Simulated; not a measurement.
FeCo:
```cif
data_CoFe
_chemical_formula_sum 'Fe1 Co1'
_space_group_name_H-M_alt 'P 1'
_space_group_IT_number 1
_cell_length_a 2.42821
_cell_length_b 2.42821
_cell_length_c 3.94294
_cell_angle_alpha 90.000
_cell_angle_beta 90.000
_cell_angle_gamma 110.124
loop_
_space_group_symop_operation_xyz
  'x, y, z'
loop_
_atom_site_label
_atom_site_type_symbol
_atom_site_fract_x
_atom_site_fract_y
_atom_site_fract_z
_atom_site_occupancy
Fe1 Fe 0.50000 0.50000 0.50000 1
Co1 Co 0.00000 0.00000 0.00000 1
```
The run is spin-polarised; directions of the spins, atom by atom: ↑ ↑.

Relaxed with PBEsol.

Question: Which orbitals make up the states near the Fermi level in PBEsol (plane waves, PAW)?

Answer: Within 0.5 eV of the Fermi level: Co 3d 55 %, Fe 3d 36 %. Projections are on Löwdin-orthogonalised atomic valence shells; empty p or d shells of many metals are not among them.

Question: Tabulate the density of states.

Answer: States/eV per cell of 2 atoms, in 0.25 eV bins, energy from the Fermi level.

```csv
E (eV),total,Co 3d,Fe 3d,Co 4s
-7.85,0.17,0.00,0.00,0.08
-7.60,0.19,0.00,0.00,0.09
-7.35,0.21,0.00,0.00,0.10
-7.10,0.24,0.01,0.01,0.12
-6.85,0.27,0.01,0.01,0.13
-6.60,0.30,0.01,0.02,0.14
-6.35,0.34,0.02,0.02,0.15
-6.10,0.40,0.03,0.04,0.16
-5.85,0.49,0.06,0.07,0.18
-5.60,0.84,0.20,0.21,0.22
-5.35,1.28,0.42,0.40,0.22
-5.10,1.61,0.60,0.55,0.21
-4.85,2.21,0.92,0.81,0.21
-4.60,1.65,0.69,0.61,0.16
-4.35,1.49,0.64,0.52,0.15
-4.10,2.70,1.37,1.01,0.13
-3.85,3.47,1.73,1.42,0.12
-3.60,3.08,1.58,1.17,0.12
-3.35,3.86,1.99,1.45,0.14
-3.10,3.64,1.67,1.63,0.10
-2.85,1.93,0.93,0.82,0.05
-2.60,2.06,1.21,0.69,0.03
-2.35,3.58,2.22,1.15,0.03
-2.10,4.55,2.80,1.49,0.04
-1.85,5.51,3.33,1.93,0.05
-1.60,5.56,2.63,2.65,0.07
-1.35,5.28,1.82,3.16,0.05
-1.10,3.45,1.22,1.98,0.05
-0.85,2.37,0.88,1.28,0.04
-0.60,1.98,0.78,1.02,0.04
-0.35,1.44,0.62,0.66,0.04
-0.10,1.46,0.77,0.55,0.05
0.15,2.30,1.40,0.73,0.05
0.40,2.67,1.63,0.85,0.06
0.65,2.26,1.17,0.88,0.07
0.90,2.12,0.94,0.97,0.07
1.15,2.79,0.98,1.59,0.07
1.40,2.71,0.55,1.93,0.07
1.65,2.66,0.52,1.88,0.08
1.90,1.48,0.27,0.95,0.08
2.15,0.84,0.11,0.44,0.09
2.40,0.76,0.11,0.35,0.09
2.65,0.68,0.10,0.26,0.10
2.90,0.61,0.09,0.20,0.09
3.15,0.56,0.07,0.16,0.09
3.40,0.53,0.06,0.13,0.08
3.65,0.50,0.05,0.11,0.07
3.90,0.47,0.05,0.10,0.07
4.15,0.46,0.04,0.09,0.06
4.40,0.43,0.04,0.07,0.06
4.65,0.40,0.03,0.06,0.05
```

Space group Cmmm. The first step of the workflow began from a Materials Project structure, measured or hypothetical; the Crystallography Open Database copy checked does not list it. With Fe and Co taken as one species the cell has the higher symmetry Im-3m, so it may be an ordered model of a mixed-site phase. It is not the phase usual at ambient conditions (space group No. 221). The PBEsol relaxation kept the symmetry of its start; its stability against distortions is not shown here. The final state is ferromagnetic, chosen from 5 collinear starts compared on coarse meshes (ties went to the first, and starts can fall back to one state), not a proven ground state.

Potentials: the earlier of the program's two PAW sets. The files were generated under PBE; for other functionals the program regenerates the frozen cores, and for LDA and PBEsol the local potential too.
